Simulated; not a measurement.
SnTe (rock salt, Fm-3m) under volume change, plane-wave PAW HSE06, scaled uniformly.

```csv
V (Å³/atom),E − E(relaxed) (meV/atom),P (GPa),gap on the k-mesh (eV)
29.314,41.2,4.88,0.16
30.281,18.1,2.85,0.04
31.247,4.3,1.47,0.12
32.213,0.0,0.00,0.23
33.180,3.9,-1.25,0.33
34.146,…,…,…
35.113,…,…,…
```

The k-mesh is 6×6×6. In the two smallest cells the band edges have swapped order. Their gaps are those of the mesh points only, which can miss band crossings, and their pressures come out too low because the swap happens at a few heavily weighted k-points. These two rows don't show a gap that truly reopens, and they are unfit for an equation of state.

Task: Complete the blanks.

Result: 
- 34.146, E − E(relaxed) (meV/atom): 14.7
- 34.146, P (GPa): -2.31
- 34.146, gap on the k-mesh (eV): 0.42
- 35.113, E − E(relaxed) (meV/atom): 31.4
- 35.113, P (GPa): -3.21
- 35.113, gap on the k-mesh (eV): 0.50

The cell was relaxed with HSE06 under the symmetry of its start. Scalar-relativistic: spin–orbit coupling is off unless named, which matters more the heavier the elements.

Potentials: the earlier of the program's two PAW sets. The files were generated under PBE; for other functionals the program regenerates the frozen cores, and for LDA and PBEsol the local potential too.
